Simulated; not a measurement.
Relaxed TiPbO3 (tetragonal-perovskite type, space group P4mm):

```xyz
5
Lattice="3.8391 0.0000 0.0000 0.0000 3.8391 0.0000 0.0000 0.0000 4.7815" Properties=species:S:1:pos:R:3 pbc="T T T"
Ti     1.9195     1.9195     2.3002
Pb     0.0000     0.0000     0.1916
O      1.9195     1.9195     4.0402
O      1.9195     0.0000     1.7689
O      0.0000     1.9195     1.7689
```

Level of theory: PBE (plane waves to 420 eV, PAW, scalar-relativistic). k mesh 7×7×6 (Γ-centred), Fermi-Dirac smearing 0.05 eV. Spin-orbit coupling is left out, though Pb is heavy. TiPbO3 is run without spin polarisation. TiPbO3 was relaxed with its symmetry unable to fall.

One atom of the cell was then moved (with its periodic images), all else fixed, and the forces (eV/Å) came out as:

```csv
atom,Fx,Fy,Fz
Ti1,0.873,0.000,0.043
Pb2,0.152,0.000,-0.045
O3,0.102,0.000,0.215
O4,0.831,0.000,-0.040
O5,-1.958,0.000,-0.173
```

Question: Which atom was moved, and by which vector (Å)?

Answer: O5, by (0.16, 0.00, 0.00), 0.16 Å in all.

(For displaced atoms, the force is minus the slope of the energy, and its curvature is a force constant, which sets phonon frequencies.)
